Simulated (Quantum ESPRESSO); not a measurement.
```
CELL_PARAMETERS angstrom
      5.84718     0.00000     0.00000
     -2.92359     5.06381     0.00000
      0.00000     0.00000     8.22350
ATOMIC_POSITIONS crystal
  Cs 0.00000 0.00000 0.50000
  Cs 0.00000 0.00000 0.00000
  Cs 0.66667 0.33333 0.25000
  Cs 0.33333 0.66667 0.75000
  S  0.33333 0.66667 0.25000
  S  0.66667 0.33333 0.75000
```
Geometry: a computed entry of the Materials Project; it was not checked against measured cells. It is Cs2S in P6₃/mmc; whether this form has been observed was not checked. Stability against distortions was not tested.

A lattice sum over point charges, one formal value an element (Cs +1, S -2), with no Sternheimer factor, costs far less than a self-consistent run. Taken along the main axis of each site's self-consistent tensor, it gives:

| site | V along that axis, point charges (a.u.) |
|---|---|
| Cs1 (atoms 1, 2) | 0.007 |
| Cs2 (atoms 3, 4) | 0.007 |
| S (atoms 5, 6) | -0.007 |

Task: How do the values of PBE PAW (JTH datasets; density from pw.x of a modified build of Quantum ESPRESSO, gradients reconstructed from it by a script) compare?

Result: 
```tsv
site	Vzz, PAW (a.u.)	PAW over point charges
Cs1	0.649	92
Cs2	0.610	92
S	0.150	-20
```
Along that axis the sign differs on S.  Cores are frozen. Against all-electron runs on small test molecules, this scheme's |Vzz| missed by −3 % on S. Cs had no test against all-electron runs. Spin–orbit coupling is left out, a limit on Cs.
